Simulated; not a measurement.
The relaxed structure here is a generated cell of Mo: the first start was made by placing the elements on the sites of a structure type, and the end was not matched to a known phase here, so it may be hypothetical. Known forms of Mo include space group No. 229.

The end point of a relaxation of Mo. Space group P4₁2₁2 (No. 92). Level of theory: PBE (plane waves to 420 eV, PAW, scalar-relativistic).

```cif
data_Mo4
_chemical_formula_sum 'Mo4'
_space_group_name_H-M_alt 'P 1'
_space_group_IT_number 1
_cell_length_a 4.97278
_cell_length_b 4.97278
_cell_length_c 2.68309
_cell_angle_alpha 90.000
_cell_angle_beta 90.000
_cell_angle_gamma 90.000
loop_
_space_group_symop_operation_xyz
  'x, y, z'
loop_
_atom_site_label
_atom_site_type_symbol
_atom_site_fract_x
_atom_site_fract_y
_atom_site_fract_z
_atom_site_occupancy
Mo1 Mo 0.18882 0.18882 0.00000 1
Mo2 Mo 0.68882 0.31118 0.75000 1
Mo3 Mo 0.31118 0.68882 0.25000 1
Mo4 Mo 0.81118 0.81118 0.50000 1
```

```yaml
volume_per_atom: 16.59 Å³
band_gap: no gap (metallic)
Density of states at the Fermi level: about 0.99 states/eV/atom (0.05 eV Fermi–Dirac broadening, 8×8×14 k-mesh)
shortest_distances: Mo–Mo 2.65 Å
k-mesh: 8×8×14
```

Band energies at high-symmetry points (eV from the Fermi level; labels of this space group; no spin-orbit coupling), from −5 eV up to 1.2 eV:

| point | energies |
|---|---|
| Γ | -4.00 -3.98 -3.98 -2.92 -2.63 -2.63 -2.16 -1.79 -0.78 0.03 0.03 0.55 0.94 |
| X | -4.06 -4.06 -3.14 -3.14 -2.37 -2.37 -1.86 -1.86 0.31 0.31 0.95 0.95 |
| M | -4.37 -4.37 -4.32 -4.32 -3.39 -3.39 -2.34 -2.34 -1.80 -1.80 -0.21 -0.21 0.99 0.99 |
| Z | -4.48 -4.48 -4.11 -4.11 -2.34 -2.34 -2.05 -2.05 -1.37 -1.37 -0.72 -0.72 0.53 0.53 |
| R | -4.64 -4.64 -3.96 -3.96 -3.19 -3.19 -1.58 -1.58 -1.45 -1.45 0.07 0.07 0.60 0.60 |
| A | -4.24 -4.24 -4.24 -4.24 -2.93 -2.93 -2.93 -2.93 -0.93 -0.93 -0.93 -0.93 |

No spin polarisation in the result.

The run could not lose the symmetry of its start: the end is stationary, and may be a saddle point rather than a minimum.
